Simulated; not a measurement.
Ti2N:
```cif
data_N2Ti4
_chemical_formula_sum 'Ti4 N2'
_space_group_name_H-M_alt 'P 1'
_space_group_IT_number 1
_cell_length_a 5.30320
_cell_length_b 5.30320
_cell_length_c 5.30320
_cell_angle_alpha 134.188
_cell_angle_beta 134.188
_cell_angle_gamma 66.795
loop_
_space_group_symop_operation_xyz
  'x, y, z'
loop_
_atom_site_label
_atom_site_type_symbol
_atom_site_fract_x
_atom_site_fract_y
_atom_site_fract_z
_atom_site_occupancy
Ti1 Ti 0.26887 0.26887 0.00000 1
Ti2 Ti 0.01887 0.51887 0.50000 1
Ti3 Ti 0.48113 0.98113 0.50000 1
Ti4 Ti 0.73113 0.73113 0.00000 1
N1 N 0.50000 0.50000 0.00000 1
N2 N 0.25000 0.75000 0.50000 1
```

Relaxed with r²SCAN.

Problem. Tabulate the valence density and the electron localisation function along the shortest Ti–Ti contact (2.79 Å), plane-wave PAW r²SCAN.

Solution. 

| distance from Ti (Å) | density (e/Å³) | ELF |
|---|---|---|
| 0.28 | 8.98 | 0.24 |
| 0.42 | 6.93 | 0.54 |
| 0.56 | 4.28 | 0.65 |
| 0.70 | 2.06 | 0.55 |
| 0.84 | 0.83 | 0.30 |
| 0.98 | 0.40 | 0.12 |
| 1.12 | 0.27 | 0.09 |
| 1.26 | 0.23 | 0.12 |
| 1.40 | 0.23 | 0.14 |
| 1.54 | 0.23 | 0.12 |
| 1.67 | 0.27 | 0.09 |
| 1.81 | 0.40 | 0.12 |
| 1.95 | 0.83 | 0.30 |
| 2.09 | 2.06 | 0.55 |
| 2.23 | 4.28 | 0.65 |
| 2.37 | 6.93 | 0.54 |
| 2.51 | 8.98 | 0.24 |

The density is the valence pseudo-density with augmentation charge, so density and ELF within about 1 Å of a nucleus are not all-electron values.

Space group I4_1/amd (anti-anatase). The workflow started from an entry of the Crystallography Open Database (COD), which files this formula under 2 space groups. Its standing as an ambient phase is unchecked. The r²SCAN relaxation kept the symmetry of its start; whether a distortion lowers the energy is not shown. The run is not spin-polarised.

Potentials: the later of the program's two PAW sets.
